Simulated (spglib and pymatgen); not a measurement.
```cif
data_Cl12Rh4
_chemical_formula_sum 'Rh4 Cl12'
_space_group_name_H-M_alt 'C2/m'
_space_group_IT_number 12
_space_group_name_Hall '-C 2y'
_cell_length_a 6.00055
_cell_length_b 10.39310
_cell_length_c 6.20099
_cell_angle_alpha 90.000
_cell_angle_beta 108.425
_cell_angle_gamma 90.000
loop_
_atom_site_label
_atom_site_type_symbol
_atom_site_symmetry_multiplicity
_atom_site_Wyckoff_symbol
_atom_site_fract_x
_atom_site_fract_y
_atom_site_fract_z
_atom_site_occupancy
Rh1 Rh 4 g 0.00000 0.16664 0.00000 1
Cl1 Cl 8 j 0.24851 0.32429 0.22317 1
Cl2 Cl 4 i 0.22169 0.00000 0.22382 1
```

**Question.** Describe the stacking of atomic layers parallel to (011) and the surface mesh of an ideal cut.

**Answer.** Surface mesh 6.001 Å × 12.102 Å, angle 99.3°, area 71.66 Å². The stacking repeats (up to a lateral shift) every 2.560 Å. Layers (atoms within 0.1 Å grouped), per mesh:

```
layer  height (Å)  atoms  gap to next (Å)
-----  ----------  -----  ---------------
1            0.00     Cl             0.27
2            0.27     Cl             0.34
3            0.61     Rh             0.29
4            0.90     Cl             0.27
5            1.17     Cl             0.29
6            1.46     Rh             0.34
7            1.80     Cl             0.27
8            2.07     Cl             0.49
```

Coordinates from mp-27770 of the Materials Project (computed, not measured). By spglib and pymatgen, symprec 0.01 Å.
